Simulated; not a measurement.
Given:

SrTiO$_{3}$:
```cif
data_O6Sr2Ti2
_chemical_formula_sum 'Sr2 Ti2 O6'
_space_group_name_H-M_alt 'P 1'
_space_group_IT_number 1
_cell_length_a 5.52627
_cell_length_b 5.52627
_cell_length_c 5.52627
_cell_angle_alpha 120.099
_cell_angle_beta 120.099
_cell_angle_gamma 89.829
loop_
_space_group_symop_operation_xyz
  'x, y, z'
loop_
_atom_site_label
_atom_site_type_symbol
_atom_site_fract_x
_atom_site_fract_y
_atom_site_fract_z
_atom_site_occupancy
Sr1 Sr 0.75000 0.25000 0.50000 1
Sr2 Sr 0.25000 0.75000 0.50000 1
Ti1 Ti 0.00000 0.00000 0.00000 1
Ti2 Ti 0.50000 0.50000 0.00000 1
O1 O 0.76677 0.26677 0.03354 1
O2 O 0.23323 0.73323 0.96646 1
O3 O 0.26677 0.23323 0.50000 1
O4 O 0.73323 0.76677 0.50000 1
O5 O 0.75000 0.75000 0.00000 1
O6 O 0.25000 0.25000 0.00000 1
```

This is the r²SCAN-relaxed structure.

### Question
All from r²SCAN (plane waves, PAW), unless another level is named. Give the Bader charges.

### Answer
Sr +1.63, Ti +2.34, O -1.32 e.

Space group I4/mcm. The first step of the workflow began from a Materials Project structure, measured or hypothetical; the Crystallography Open Database files this formula in space group No. 140, but the cells were not matched. It is not the phase usual at ambient conditions (space group No. 221). The cell was relaxed with r²SCAN under the symmetry of its start; its stability against distortions is not shown here. The run is not spin-polarised.

Potentials: the later of the program's two PAW sets.
